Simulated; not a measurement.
ZrO2 in space group Pca2_1 (No. 29; Zr on 4a, O on 4a, O on 4a), DFT-PBEsol with PAW potentials, all energies at zero smearing, with the estimated change up to a 700 eV cutoff added, with one set of potentials and settings (totals compare only within such a set). Cell of 12 atoms (4 Zr, 8 O): -21022.930 eV.

```tsv
element	reference phase	E (eV/atom)
Zr	P6/mmm, 3 atoms in the cell	-4128.6456
O	C2/m, 4 atoms in the cell, spin-polarised	-558.3554
```

Formation energy per atom, worked out: (-21022.930 − 4×(-4128.6456) − 8×(-558.3554))/12 = -3.459 eV/atom (-334 kJ per mol of atoms), at 0 K, without zero-point energy or fitted corrections.

The cell was relaxed with PBEsol under the symmetry of its start. No spin polarisation was allowed. The references are the lowest solids computed at this level, not always the standard phases (solids in place of the gases).

Potentials: the later of the program's two PAW sets.
